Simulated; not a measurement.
Si:
Space group Cmcm (No. 63); a = 3.8239 Å, b = 10.6964 Å, c = 12.6523 Å, α = β = γ = 90.00°

```
atom  site  symmetry       x       y       z
----  ----  --------  ------  ------  ------
Si      8f       m..  0.0000  0.2430  0.5549
Si      8f       m..  0.0000  0.5713  0.1572
Si      8f       m..  0.0000  0.0288  0.5906
```
(The calculation used a cell of 12 atoms; values per cell refer to that cell.)

Relaxed with PBEsol.

Which orbitals make up the states near the band edges in PBEsol (plane waves, PAW)?

Top 1 eV of the valence band: Si 3p 96 %. Bottom 1 eV of the conduction band: Si 3p 59 %, Si 3s 28 %, outside the projected shells 14 %. Projections are on Löwdin-orthogonalised atomic valence shells; empty p or d shells of many metals are not among them.

Tabulate the density of states.

States/eV per cell of 12 atoms, in 0.25 eV bins, energy from the valence-band maximum.

| E (eV) | total | Si 3p | Si 3s |
|---|---|---|---|
| -7.85 | 3.16 | 1.28 | 1.86 |
| -7.60 | 3.14 | 1.33 | 1.79 |
| -7.35 | 3.15 | 1.41 | 1.73 |
| -7.10 | 3.12 | 1.48 | 1.61 |
| -6.85 | 2.56 | 1.33 | 1.21 |
| -6.60 | 2.91 | 1.59 | 1.30 |
| -6.35 | 2.48 | 1.40 | 1.06 |
| -6.10 | 2.89 | 1.73 | 1.13 |
| -5.85 | 3.57 | 2.19 | 1.35 |
| -5.60 | 4.87 | 3.14 | 1.68 |
| -5.35 | 3.79 | 2.39 | 1.36 |
| -5.10 | 3.27 | 2.07 | 1.17 |
| -4.85 | 2.84 | 1.94 | 0.86 |
| -4.60 | 3.10 | 2.50 | 0.56 |
| -4.35 | 3.80 | 3.21 | 0.55 |
| -4.10 | 4.92 | 4.28 | 0.59 |
| -3.85 | 5.46 | 4.78 | 0.62 |
| -3.60 | 6.49 | 5.71 | 0.71 |
| -3.35 | 5.46 | 4.81 | 0.59 |
| -3.10 | 6.04 | 5.46 | 0.52 |
| -2.85 | 6.97 | 6.43 | 0.47 |
| -2.60 | 7.98 | 7.43 | 0.46 |
| -2.35 | 7.85 | 7.33 | 0.42 |
| -2.10 | 8.92 | 8.35 | 0.45 |
| -1.85 | 7.78 | 7.33 | 0.33 |
| -1.60 | 7.74 | 7.36 | 0.26 |
| -1.35 | 8.73 | 8.34 | 0.25 |
| -1.10 | 5.81 | 5.55 | 0.15 |
| -0.85 | 3.42 | 3.28 | 0.07 |
| -0.60 | 1.57 | 1.51 | 0.03 |
| -0.35 | 0.49 | 0.46 | 0.01 |
| -0.10 | 0.10 | 0.09 | 0.00 |
| 0.15 | 0.00 | 0.00 | 0.00 |
| 0.40 | 0.12 | 0.07 | 0.04 |
| 0.65 | 0.88 | 0.49 | 0.28 |
| 0.90 | 2.30 | 1.30 | 0.70 |
| 1.15 | 4.98 | 2.95 | 1.34 |
| 1.40 | 5.21 | 3.15 | 1.35 |
| 1.65 | 7.66 | 4.55 | 2.01 |
| 1.90 | 7.63 | 4.53 | 1.92 |
| 2.15 | 7.79 | 4.69 | 1.72 |
| 2.40 | 8.23 | 5.15 | 1.55 |
| 2.65 | 8.31 | 5.30 | 1.46 |
| 2.90 | 8.20 | 5.28 | 1.30 |
| 3.15 | 9.39 | 6.02 | 1.37 |
| 3.40 | 8.47 | 5.33 | 1.17 |
| 3.65 | 7.47 | 4.69 | 1.01 |
| 3.90 | 9.08 | 5.58 | 1.12 |
| 4.15 | 7.37 | 4.34 | 0.82 |
| 4.40 | 7.94 | 4.39 | 0.92 |
| 4.65 | 8.36 | 4.52 | 0.96 |
| 4.90 | 7.77 | 4.03 | 0.85 |
| 5.15 | 6.88 | 3.47 | 0.73 |

The first step of the workflow began from a Materials Project structure, measured or hypothetical; the Crystallography Open Database copy checked does not list it. It is not the phase usual at ambient conditions (space group No. 227). The cell was relaxed with PBEsol under the symmetry of its start; whether a distortion lowers the energy is not shown.

Potentials: the later of the program's two PAW sets.
